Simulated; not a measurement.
Here is the system:

BaS:
```xyz
2
Lattice="0.0000 3.2126 3.2126 3.2126 0.0000 3.2126 3.2126 3.2126 0.0000" Properties=species:S:1:pos:R:3 pbc="T T T"
Ba     0.0000     0.0000     0.0000
S      3.2126     3.2126     3.2126
```

This is the r²SCAN-relaxed structure.

Q: All from r²SCAN (plane waves, PAW), unless another level is named. Estimate the Bader charges.

A: Ba +1.47, S -1.47 e.

Q: And the electronic dielectric constant ε∞ (DFPT)?

A: 4.38.

Q: Next, the Born charges (a third of the trace)?

A: Ba +2.56, S -2.56 e.

Q: Predict the static dielectric constant ε0 (ions relaxed, cell fixed).

A: 13.1.

Space group Fm-3m (rock salt). The r²SCAN relaxation kept the symmetry of its start; phonons on a q-mesh show no instability. Scalar-relativistic: spin–orbit coupling is off unless named, which matters more the heavier the elements.

Potentials: the later of the program's two PAW sets.
